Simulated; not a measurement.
**Frozen-phonon scan for Mg2Sn (antifluorite type, space group Fm-3m)**

Mg2Sn (antifluorite type, space group Fm-3m)

```
CELL_PARAMETERS angstrom
      0.00000     6.81611     6.81611
      3.40806     3.40806     6.81611
      3.40806     3.40806     0.00000
ATOMIC_POSITIONS crystal
  Sn 0.00000 0.00000 0.00000
  Sn 0.50000 0.00000 0.00000
  Mg 0.00000 0.25000 0.25000
  Mg 0.50000 0.25000 0.25000
  Mg 0.00000 0.75000 0.75000
  Mg 0.50000 0.75000 0.75000
```

The atoms are displaced by Q × the pattern below (from a DFPT mode at X = (0.5, 0.5, 0.0), largest move 1; Q in Å), at fixed cell. It is one choice among 2 degenerate patterns. (q is in reciprocal vectors of the primitive cell; the cell shown is doubled to hold the pattern.)

| atom | x | y | z |
|---|---|---|---|
| Sn1 | 0.267 | 0.000 | 0.000 |
| Sn2 | -0.267 | 0.000 | 0.000 |
| Mg3 | 0.000 | -1.000 | 0.000 |
| Mg4 | 0.000 | 1.000 | 0.000 |
| Mg5 | 0.000 | -1.000 | 0.000 |
| Mg6 | 0.000 | 1.000 | 0.000 |

Method: PBE (plane waves to 420 eV, PAW, scalar-relativistic). k mesh 12×12×12 (Γ-centred), Fermi-Dirac smearing 0.05 eV. E stands for the smeared free energy. Compression counts positive. With partly filled bands, energies and forces of such displacements shift with the k mesh and the smearing. At this level the bands of Mg2Sn touch or barely overlap; measurements give the solid a gap. Mg2Sn was relaxed with its symmetry unable to fall. ΔE is measured from the undisplaced structure.

| Q (Å) | ΔE (meV/cell) | −dE/dQ from forces (eV/Å) | P (GPa) |
|---|---|---|---|
| -0.180 | 329 | 3.796 | 1.1 |
| -0.150 | 226 | 3.091 | 0.7 |
| -0.120 | 143 | 2.426 | 0.5 |
| -0.090 | 80 | 1.793 | 0.3 |
| -0.060 | 35 | 1.182 | 0.1 |
| -0.030 | 9 | 0.587 | 0.0 |
| 0.000 | 0 | 0.000 | 0.0 |
| 0.030 | 9 | -0.587 | 0.0 |
| 0.060 | 35 | -1.182 | 0.1 |
| 0.090 | 80 | -1.793 | 0.3 |
| 0.120 | 143 | -2.426 | 0.5 |
| 0.150 | 226 | -3.091 | 0.7 |
| 0.180 | 329 | -3.796 | 1.1 |

Derived quantities:

The energy at Q = 0.180 Å is 329 meV/cell. Space group of the distorted cell: Cmcm (No. 63), lowered from Fm-3m. Symmetry of the curve: even: the same for both signs. Shape of the curve: a single well with its minimum at or next to zero displacement. Harmonic wavenumber from the curvature (finite differences): 216 cm⁻¹. Wavenumber by perturbation theory (DFPT, on another k mesh): 216 cm⁻¹.

(A displaced cell: forces are minus the slopes of the energy, force constants its curvatures, and phonons follow from these.)
